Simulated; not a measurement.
PdS₂:
```xyz
12
Lattice="5.4923 0.0000 0.0000 0.0000 5.5855 0.0000 0.0000 0.0000 8.8081" Properties=species:S:1:pos:R:3 pbc="T T T"
Pd     2.7461     0.0000     4.4040
Pd     0.0000     0.0000     0.0000
Pd     0.0000     2.7928     4.4040
Pd     2.7461     2.7928     0.0000
S      3.3243     0.6227     0.6284
S      2.1680     4.9628     8.1797
S      4.9141     4.9628     5.0324
S      0.5782     0.6227     3.7757
S      0.5782     2.1701     8.1797
S      4.9141     3.4155     0.6284
S      2.1680     3.4155     3.7757
S      3.3243     2.1701     5.0324
```

This is the PBE-relaxed structure. x, y and z are the axes in which the lattice vectors are written.

**Question.** All from DFT-PBE with PAW potentials, unless another level is named. Predict the formation energy from the elements (no fitted shifts).

**Answer.** -0.29 eV/atom.

**Question.** Predict the smallest direct gap on the standard path.

**Answer.** 1.36 eV.

**Question.** Predict the band gap.

**Answer.** 0.71 eV (indirect).

**Question.** Predict the valence-band maximum.

**Answer.** at Γ.

**Question.** What about the conduction-band minimum?

**Answer.** off the standard path, at k = (0.398, 0.466, 0.000).

Space group Pbca. The first step of the workflow began from a Materials Project structure, measured or hypothetical; the Crystallography Open Database files this formula in space group No. 61, but the cells were not matched. Its standing as an ambient phase is unchecked. Symmetry was held in the PBE relaxation; whether a distortion lowers the energy is not shown. The run is not spin-polarised. The volume lies over 15 % above that of the usual cell of this phase: another minimum, or an error of the functional. A crystal of weakly bound layers computed without a dispersion correction: the cell and the soft elastic constants depend strongly on that. The references are the lowest solids computed at this level, not always the standard phases. Scalar-relativistic: spin–orbit coupling is off unless named, which matters more the heavier the elements.

Potentials: the later of the program's two PAW sets.
